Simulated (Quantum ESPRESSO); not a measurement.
```yaml
crystal:
  lattice:
    - [1.69729, 0.97993, 4.57083]
    - [-1.69729, 0.97993, 4.57083]
    - [0.00000, -1.95986, 4.57083]
  atoms:
    - { symbol: Na, position: [0.00000, 0.00000, 0.00000] }
    - { symbol: H, position: [0.50000, 0.50000, 0.50000] }
    - { symbol: F, position: [0.58001, 0.58001, 0.58001] }
    - { symbol: F, position: [0.41999, 0.41999, 0.41999] }
```
The cell was made here from a computed Materials Project entry: F3 and its equivalents moved by 0.04 Å along (0.00, 0.00, -1.00), space group kept. The parent is NaHF2 in R-3m; whether this form has been observed was not checked. Stability against distortions was not tested.

A lattice sum over point charges, one formal value an element (Na +1, H +1, F -1), with no Sternheimer factor, costs far less than a self-consistent run. Taken along the main axis of each site's self-consistent tensor, it gives:

```tsv
site	V along that axis, point charges (a.u.)
Na (atom 1)	0.013
H (atom 2)	-0.435
F (atoms 3, 4)	0.194
```

### Question
How do the values of the PAW reconstruction of the field gradient on a scalar-relativistic PBE ground state (a modified build of Quantum ESPRESSO, JTH datasets) compare?

### Answer
| site | Vzz, PAW (a.u.) | PAW over point charges |
|---|---|---|
| Na | 0.033 | 2.5 |
| H | 0.161 | -0.4 |
| F | 0.982 | 5.1 |
Along that axis the sign differs on H.  Cores are frozen. Against all-electron runs on small test molecules, this scheme's |Vzz| missed by −3 to +1 % on H, −6 to +4 % (−29 % in KF) on F. Na had no test against all-electron runs.
